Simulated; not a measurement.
**Zr3TiO8: competing structures**

These are results of DFT PBE, scalar-relativistic, plane waves, PAW, not measurements. All cells share a 420 eV cutoff and Γ-centred k meshes spaced at most about 0.3 Å⁻¹ (2π included). No spin polarisation.

The zero of energy is the elements' standard structures at the same level (O₂ as a molecule); no fitted shifts are applied.

These are static total energies at zero pressure. Larger cells and other orderings weren't all tried, so the list isn't exhaustive. Kohn–Sham gaps at this level usually fall short of measured ones.

Invented guesses were relaxed alike, and ends that match in structure were merged. ΔE counts from the first row. Coordination counts O atoms around Ti and Zr (those within 1.25 times the shortest such distance or 1.15 times the sum of covalent radii, 1.27 where that leaves under three; a plus sign parts nearer from farther groups). The ends were matched against large subsets of the Crystallography Open Database and the Materials Project, so a missing match doesn't prove that a structure is unreported.

```csv
#,reached from,type and space group,atoms,Å³/atom,coordination,ΔE (meV/atom),gap on mesh (eV),in databases
1,"a relaxed cell, shaken at random and relaxed again",C2 (No. 5),12,13.9,"Zr 6, Ti 4+2",0,2.83,no match
2,Zr and Ti ordered on rutile sites,Cmmm (No. 65),12,12.4,"Zr 6, Ti 6",42,2.55,no match
3,Zr and Ti ordered on fluorite sites,P-4m2 (No. 115),12,11.2,"Zr 4+4, Ti 4+4",80,2.30,no match
4,Zr and Ti ordered on fluorite sites,P4/mmm (No. 123),12,10.7,"Zr 8, Ti 8",138,1.44,no match
```

The lowest: Space group C2 (No. 5), monoclinic, a = 5.648 Å, b = 5.660 Å, c = 10.455 Å, β = 90.3°. Around Zr on a site of symmetry 2 lie 6 O at 2.07–2.17 Å; around Zr on a site of symmetry 1 lie 6 O at 2.06–2.18 Å and 2 Ti at 3.12–3.30 Å; Ti is surrounded by 2 O at 1.86 Å, 2 O at 1.98 Å, 2 O at 2.21 Å and 4 Zr at 3.12–3.30 Å; O on its first site is surrounded by 3 Zr at 2.07–2.17 Å; around O on its second site lie 1 Ti at 1.98 Å and 2 Zr at 2.06–2.08 Å; 2 more sites not described. Its energy over the elements is −3.308 eV/atom. Whether it is stable depends on the other phases of the system, which aren't compared here. An observed structure of this formula, if there is one, may be missing.

```xyz
12
Lattice="2.8241 -2.8301 0.0000 2.8241 2.8301 0.0000 -0.0565 0.0000 10.4549" Properties=species:S:1:pos:R:3 pbc="T T T"
Zr    2.8241   -1.3886    0.0000
Zr    4.2450    0.0279    2.7253
Zr    1.3468    0.0279    7.7296
Ti    2.7959    1.1967    5.2274
O     2.8253   -1.3875    2.1726
O     2.7893    1.4210    7.1946
O     4.1705   -0.0043    4.8814
O     1.3593    0.0251    9.9086
O     2.8025    1.4210    3.2603
O     2.7665   -1.3875    8.2823
O     4.2325    0.0251    0.5463
O     1.4213   -0.0043    5.5734
```

The second: Space group Cmmm (No. 65), orthorhombic, a = 6.828 Å, b = 6.846 Å, c = 6.391 Å. Zr on a site of symmetry mmm is surrounded by 6 O at 2.09–2.13 Å and 2 Ti at 3.20 Å; Zr on a site of symmetry mm2 is surrounded by 6 O at 2.10–2.13 Å and 2 Zr at 3.13–3.26 Å; Ti has 6 O at 1.99–2.02 Å and 2 Zr at 3.20 Å; O on a site of symmetry 2mm has 1 Ti at 2.02 Å and 2 Zr at 2.10 Å; 2 more sites not described. Counting O atoms around Ti and Zr, the first has Zr 6, Ti 4+2 and the second has Zr 6, Ti 6. Shaken at random and relaxed again, row 2 came back. Shaken at random and relaxed again, row 3 falls into row 1, 80 meV/atom lower, so it is a saddle point or a shallow minimum. Cells without such a test can be saddle points. Some candidate types were left out of the draw beforehand, so a known form may be missing.
